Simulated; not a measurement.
Consider the following.

MoN:
```cif
data_Mo8N8
_chemical_formula_sum 'Mo8 N8'
_space_group_name_H-M_alt 'P 1'
_space_group_IT_number 1
_cell_length_a 5.75010
_cell_length_b 5.75010
_cell_length_c 5.65502
_cell_angle_alpha 90.000
_cell_angle_beta 90.000
_cell_angle_gamma 120.000
loop_
_space_group_symop_operation_xyz
  'x, y, z'
loop_
_atom_site_label
_atom_site_type_symbol
_atom_site_fract_x
_atom_site_fract_y
_atom_site_fract_z
_atom_site_occupancy
Mo1 Mo 0.51166 0.48834 0.49275 1
Mo2 Mo 0.02332 0.51166 0.99275 1
Mo3 Mo 0.51166 0.02332 0.49275 1
Mo4 Mo 0.48834 0.51166 0.99275 1
Mo5 Mo 0.97668 0.48834 0.49275 1
Mo6 Mo 0.48834 0.97668 0.99275 1
Mo7 Mo 0.00000 0.00000 0.48497 1
Mo8 Mo 0.00000 0.00000 0.98497 1
N1 N 0.83348 0.16652 0.74755 1
N2 N 0.66696 0.83348 0.24755 1
N3 N 0.83348 0.66696 0.74755 1
N4 N 0.16652 0.83348 0.24755 1
N5 N 0.33304 0.16652 0.74755 1
N6 N 0.16652 0.33304 0.24755 1
N7 N 0.66667 0.33333 0.22113 1
N8 N 0.33333 0.66667 0.72113 1
```

This is the PBE-relaxed structure.

Q: All from PBE (plane waves, PAW), unless another level is named. Predict the electronic character.

A: metallic (no gap).

Q: Next, the formation energy from the elements (no fitted shifts)?

A: -0.39 eV/atom.

Q: What about the density of states at the Fermi level?

A: 0.34 states/eV per atom (mean over ±0.08 eV).

Space group P6_3mc. The workflow started from a Materials Project entry (that database holds measured and hypothetical structures alike); the Crystallography Open Database files this formula in space group No. 186, but the cells were not matched. Its standing as an ambient phase is unchecked. The PBE relaxation kept the symmetry of its start; whether a distortion lowers the energy is not shown. No spin polarisation was allowed. The references are the lowest solids computed at this level, not always the standard phases (solids in place of the gases). Spin–orbit coupling is left out wherever it is not named.

Potentials: the earlier of the program's two PAW sets.
